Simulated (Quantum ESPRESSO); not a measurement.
Band energies of GaSe monolayer

```
GaSe
1.0
    3.74952     0.00000     0.00000
   -1.87476     3.24718     0.00000
    0.00000     0.00000    18.50000
Ga Se
2 2
Cartesian
  0.00000   0.00000  -1.21545
  0.00000   0.00000   1.21545
  1.87476   1.08239   2.38234
  1.87476   1.08239  -2.38234
```

norm-conserving PBE (stringent potentials; Quantum ESPRESSO, 114 Ry, no spin-orbit coupling); path ΓMKΓ; energies in eV from the valence-band maximum.

```
k (1/Å)  point  band 41  band 42  band 43  band 44  band 45  band 46  band 47  band 48
-------  -----  -------  -------  -------  -------  -------  -------  -------  -------
0.00         Γ    -0.56    -0.56    -0.43    -0.43    -0.10     2.12     3.06     4.82
0.11              -0.86    -0.71    -0.62    -0.48    -0.05     2.37     3.29     4.65
0.32              -2.15    -1.83    -0.99    -0.81    -0.02     3.20     3.40     4.84
0.54              -3.17    -2.13    -1.45    -1.23    -0.27     2.69     3.06     5.13
0.75              -3.29    -1.88    -1.80    -1.55    -0.89     2.42     2.57     4.70
0.97         M    -3.08    -1.92    -1.72    -1.66    -1.32     2.34     2.39     4.43
1.19              -3.20    -2.47    -2.34    -1.56    -1.32     2.87     2.92     4.64
1.41              -3.80    -3.37    -2.25    -1.48    -1.44     2.67     3.42     4.72
1.53         K    -3.91    -3.50    -2.14    -1.57    -1.42     2.59     3.46     4.76
1.63              -3.82    -3.41    -2.27    -1.44    -1.44     2.66     3.45     4.71
1.83              -3.22    -2.83    -2.81    -1.66    -0.87     3.12     3.51     4.42
2.03              -3.08    -2.31    -1.98    -1.96    -0.33     3.47     3.68     4.40
2.24              -2.53    -2.02    -1.40    -1.16    -0.04     3.55     3.67     4.42
2.44              -1.38    -1.21    -0.77    -0.61    -0.01     2.81     3.71     4.32
2.64         Γ    -0.56    -0.56    -0.43    -0.43    -0.10     2.12     3.06     4.82
```

The PBE gap is indirect, 2.12 eV, from 73 % of the way from K to Γ to Γ; the smallest direct gap is 2.23 eV. Another valence extremum on the path lies within 0.02 eV, too close to call. The valence-band maximum lies 5.76 eV below the vacuum level.

Spin-orbit splittings are left out.

Geometry relaxed with PBEsol.
